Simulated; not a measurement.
**YbAg3 (AuCu3-type structure)**

Method: PBE, scalar-relativistic; no spin polarisation; PAW, 420 eV, 8×8×8 k-mesh, Gaussian smearing of 0.05 eV; PAW files: the program's generated set soft_2.

```yaml
crystal:
  lattice:
    - [4.39607, 0.00000, 0.00000]
    - [0.00000, 4.39607, 0.00000]
    - [0.00000, 0.00000, 4.39607]
  atoms:
    - { symbol: Yb, position: [0.00000, 0.00000, 0.00000] }
    - { symbol: Ag, position: [0.00000, 0.50000, 0.50000] }
    - { symbol: Ag, position: [0.50000, 0.50000, 0.00000] }
    - { symbol: Ag, position: [0.50000, 0.00000, 0.50000] }
```

The structure was built from a prototype; whether the compound forms in it isn't claimed.

The cell has space group Pm-3m (read at 0.01 Å). In it the stress is 0.01, 0.01, 0.01, 0.00, 0.00, 0.00 GPa and the largest force component 0.000 eV/Å. Each change below starts from this cell, without further relaxation. Stress is in GPa, positive in compression, in the order xx, yy, zz, yz, xz, xy; energies are counted from the cell above and are free energies with the smearing's entropy, which match forces and stress in a metal.

**Question.** What happens when atom 4 (Ag) is moved by 0.05 Å along x?

**Answer.** The energy changes by 3.9 meV per cell, and the force on it along the shift is -0.156 eV/Å (−F/u = 3.12 eV/Å²). Stress: 0.04, 0.04, 0.05, 0.00, 0.00, 0.00.
```
atom  Fx (eV/Å)     Fy     Fz
 Yb1      0.120  0.000  0.000
 Ag2      0.035  0.000  0.000
 Ag3      0.001  0.000  0.000
 Ag4     -0.156  0.000  0.000
```
In a harmonic crystal the energy would rise by −½F·u = ½ × 3.12 × 0.05² eV = 3.9 meV, which matches.

**Question.** One atom was moved along a Cartesian axis, and these forces appeared. Which atom, and about how far?
| atom | Fx (eV/Å) | Fy | Fz |
| --- | --- | --- | --- |
| Yb1 | 0.000 | -0.032 | 0.000 |
| Ag2 | 0.000 | 0.056 | 0.000 |
| Ag3 | 0.000 | 0.056 | 0.000 |
| Ag4 | 0.000 | -0.080 | 0.000 |

**Answer.** Atom 4 (Ag) is moved by 0.08 Å along y; the energy changes by 3.2 meV per cell.

**Question.** What stress follows from an engineering strain of 1 % in xz, atoms carried along?

**Answer.** 0.01, 0.02, 0.01, 0.00, -0.19, 0.00 GPa; the energy changes by 0.5 meV per cell.
The change of the stress over the strain gives a clamped-atom stiffness of about 18.6 GPa for this component.

**Question.** A single strain component, atoms carried along, gave the stress 0.58, 0.58, 0.74, 0.00, 0.00, 0.00. Which component, and about how large?

**Answer.** An engineering strain of -1 % in zz; the energy changes by 2.0 meV per cell.

**Question.** All atoms and the cell are disturbed at random:
```
CELL_PARAMETERS angstrom
4.51687 0.01896 0.00716
0.01896 4.38529 0.03163
0.00716 0.03163 4.35507
ATOMIC_POSITIONS crystal
Yb 0.94072 0.94991 0.03252
Ag 0.01047 0.50901 0.51658
Ag 0.56522 0.49067 0.95677
Ag 0.48360 0.05042 0.49413
```
Give the energy change, the stress and the forces.

**Answer.** 595.4 meV per cell; stress 1.97, 4.54, 2.15, 0.95, -0.43, 0.80 GPa.
| atom | Fx (eV/Å) | Fy | Fz |
| --- | --- | --- | --- |
| Yb1 | 1.681 | 1.186 | -0.298 |
| Ag2 | 0.376 | -0.544 | -0.027 |
| Ag3 | -1.682 | -0.486 | 0.157 |
| Ag4 | -0.375 | -0.156 | 0.168 |

**Question.** All atoms and the cell are disturbed at random:
```
CELL_PARAMETERS angstrom
4.37552 0.03849 0.01394
0.03849 4.35759 -0.02951
0.01394 -0.02951 4.36718
ATOMIC_POSITIONS crystal
Yb 0.01689 0.01560 0.98876
Ag 0.98538 0.50049 0.50933
Ag 0.49055 0.48618 0.99748
Ag 0.50717 0.99772 0.50444
```
Give the energy change, the stress and the forces.

**Answer.** 71.0 meV per cell; stress 1.75, 1.83, 1.48, 0.18, -0.15, -0.08 GPa.
```tsv
atom	Fx (eV/Å)	Fy	Fz
Yb1	-0.339	-0.452	0.384
Ag2	0.040	0.139	-0.265
Ag3	0.263	0.367	0.096
Ag4	0.036	-0.054	-0.215
```

Without a U the 4f levels of Yb lie too near the Fermi level, so their share of the states there, and what hangs on it, is overstated. Spin–orbit coupling, which matters for such heavy elements, is left out. Spin polarisation wasn't allowed in this run, so with an open shell this may not be the ground state.

Timing: 7 timed runs behind this (PBE single point; inputs of 4 atoms) took 8.5 to 55 s of wall time each (median 27 s), on 2 threads of Arm Neoverse V2. Launch command: `dft run input.yaml --threads 2 --pin off --max-ram 2662MiB --backend cpu --events-out ev --progress --plain --runs-dir out`. The hosts were shared with other jobs. The program was a development build.
